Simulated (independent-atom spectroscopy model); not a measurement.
**MgMn₂P₂H₄O₁₀: microprobe k-ratios**

Material: MgMn₂P₂H₄O₁₀, density 2.867 g/cm³ (from a DFT-relaxed cell). k-ratios are calculated against notional pure-element standards by Monte Carlo with 8000 tracks; absorption is included, secondary fluorescence is not, and H to Be give no line. Absorption of lines under 1 keV comes from tables that are poor there, so their k-ratios are uncertain by tens of per cent; lines near an edge of the matrix are ill-defined too.

Beam 10 keV at normal incidence, take-off angle 52.5°.

```
 line  mass share (%)  k-ratio  k / mass fraction  escaping fraction  mean depth (nm)
Mg Kα             6.8   0.0534               0.79               0.75              310
Mn Kα            30.5    0.248               0.81               1.00              170
 P Kα            17.2    0.152               0.88               0.91              290
 O Kα            44.4    0.385               0.87               0.68              340
```

Run: 0.48 s of CPU time on 1 thread of Intel(R) Xeon(R) Processor @ 2.60GHz (shared host), peak memory 0.87 GiB. The time includes the standards where they had not yet been cached.
